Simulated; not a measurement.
Ti₂CO₂:
```yaml
crystal:
  lattice:
    - [3.02923, 0.00000, 0.00000]
    - [-1.51461, 2.62339, 0.00000]
    - [0.00000, 0.00000, 35.00000]
  atoms:
    - { symbol: O, position: [0.33333, 0.66667, 0.43676] }
    - { symbol: Ti, position: [0.66667, 0.33333, 0.46266] }
    - { symbol: C, position: [0.00000, 0.00000, 0.50000] }
    - { symbol: Ti, position: [0.33333, 0.66667, 0.53734] }
    - { symbol: O, position: [0.66667, 0.33333, 0.56324] }
```
Free-standing layer in the xy plane with vacuum along z and no interaction between images.

Relaxed with PBE. Special points in fractions of this cell's reciprocal vectors: Γ (0.000, 0.000, 0.000); M (0.500, 0.000, 0.000); K (0.333, 0.333, 0.000).

### Question
List the band energies nearest the valence-band maximum at these points for PBE in a plane-wave PAW code.

### Answer
In eV from the valence-band maximum; about four levels below and three above (degenerate sets whole), none deeper than 8.9 eV; points with the same levels are listed once.

```tsv
k	below	above
Γ	-4.47 -1.12 0.00 0.00	0.64 0.64 1.45 1.45
M	-4.06 -3.52 -1.87 -1.53	0.33 1.57 2.16
K	-4.09 -4.09 -3.13 -2.82 -2.82	1.14 1.56 1.56
```

Space group P-3m1 (M2XT2 MXene (fcc sites)-type). The layer was typed in or built on a layer type; whether it exists free-standing was not checked. The cell was relaxed with PBE under the symmetry of its start; its stability against distortions is not shown here. The run is not spin-polarised.

Potentials: the earlier of the program's two PAW sets.
